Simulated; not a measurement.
MgSe (rock salt, space group No. 225), plane-wave PAW PBE: ε∞ = 6.62, cell volume 41.78 Å³. Infrared-active transverse modes:

```tsv
ω_TO (cm⁻¹)	oscillator strength S_xx (e²/amu)
172.3	0.3316
```

Compute the static dielectric constant.

Each mode adds (4.921e7/V) S/ω²: 13.15. So ε0 = 19.8.

What LO frequency does the Lyddane–Sachs–Teller relation give?

ω_LO = ω_TO √(ε0/ε∞) = 298 cm⁻¹.

Space group Fm-3m (rock salt). The PBE relaxation kept the symmetry of its start; phonons on a q-mesh show no instability. The volume moved by -28 % from the start of the relaxation. Spin–orbit coupling is left out wherever it is not named.

Potentials: the later of the program's two PAW sets.
